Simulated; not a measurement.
According to PBEsol (plane waves, PAW), ZrO₂ in the monoclinic phase (P2_1/c; Zr on 4e, O on 4e, O on 4e) relaxes to a = 5.128 Å, b = 5.212 Å, c = 5.296 Å, β = 99.6°. Against the elements it lies at -335 kJ/mol-atom, with no fitted shifts.

The Kohn–Sham gap is 3.60 eV (indirect). HSE06 on the same cell gives 5.22 eV. Gap from PBEsol with spin–orbit coupling: 3.60 eV. Electrons at the band edge weigh 0.98, 0.98, 12 mₑ (principal values). The hole mass is 1.9, 2.1, 17 mₑ (principal values).

The cell was relaxed with PBEsol under the symmetry of its start. The run is not spin-polarised. The references are the lowest solids computed at this level, not always the standard phases (solids in place of the gases). Spin–orbit coupling is left out wherever it is not named.

Potentials: the earlier of the program's two PAW sets. The files were generated under PBE; for other functionals the program regenerates the frozen cores, and for LDA and PBEsol the local potential too.
